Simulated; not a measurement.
MoN:
Space group Fm-3m (No. 225); a = b = c = 4.2675 Å, α = β = γ = 90.00°

| atom | site | symmetry | x | y | z |
|---|---|---|---|---|---|
| Mo | 4a | m-3m | 0.0000 | 0.0000 | 0.0000 |
| N | 4b | m-3m | 0.5000 | 0.5000 | 0.5000 |
(The calculation used a cell of 2 atoms; values per cell refer to that cell.)

Relaxed with LDA.

Problem. Decompose the optical modes at the zone centre into irreducible representations, and say which are infrared and Raman allowed.

Solution. Point group m-3m: Γ_opt = T1u. Infrared: T1u. Raman: none.

Problem. Assign frequencies (DFPT, LDA in a plane-wave PAW code).

Solution. T1u 217 cm⁻¹.

The first step of the workflow began from a Materials Project structure, measured or hypothetical; the Crystallography Open Database copy checked does not list it. COD files the formula under space group No. 186, so this cell is another polymorph or a model. Whether it is the stable phase at ambient conditions was not checked. The cell was relaxed with LDA under the symmetry of its start. At this level the phase is mechanically unstable. No spin polarisation was allowed. With an odd number of electrons in the cell and no spin polarisation, the count alone makes it a metal. As this level gives no gap, phonon frequencies hold no LO–TO term and depend on the k-mesh and smearing (Fermi–Dirac, 0.1 eV here).

Potentials: the earlier of the program's two PAW sets. The files were generated under PBE; for other functionals the program regenerates the frozen cores, and for LDA and PBEsol the local potential too.
